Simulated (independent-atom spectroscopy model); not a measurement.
X-ray reflectivity of MoSe₂ / GaAs

Simulated: specular X-ray reflectivity by Parratt recursion with Névot-Croce roughness and Henke factors; no beam divergence or background; θ is the grazing angle of incidence, not 2θ. Photon energy 10000 eV; layers from the top.

| layer | density (g/cm³) | thickness (nm) | roughness of its top (nm) |
| --- | --- | --- | --- |
| MoSe₂ | 6.72 | 9.49 | 0.28 |
| GaAs | 5.32 | substrate | 0.65 |

```tsv
θ (°)	log₁₀ R
0.1	-0.01
0.15	-0.02
0.2	-0.03
0.25	-0.17
0.3	-0.58
0.35	-1.03
0.4	-1.57
0.45	-2.07
0.5	-2.25
0.55	-2.26
0.6	-2.33
0.65	-2.49
0.7	-2.73
0.75	-3.01
0.8	-3.21
0.85	-3.26
0.9	-3.25
0.95	-3.28
1	-3.39
1.05	-3.55
1.1	-3.74
1.15	-3.89
1.2	-3.94
1.25	-3.95
1.3	-3.98
1.35	-4.05
1.4	-4.16
1.45	-4.29
1.5	-4.41
1.55	-4.48
1.6	-4.51
1.65	-4.55
1.7	-4.60
1.75	-4.68
1.8	-4.78
1.85	-4.87
1.9	-4.94
1.95	-5.00
2	-5.04
2.05	-5.09
```

The reflectivity stays below one half from 0.3° on. Away from its ends the grid shows no minima deeper than 0.02 in log₁₀ R, and log₁₀ R is -5.1 at 2.05°.
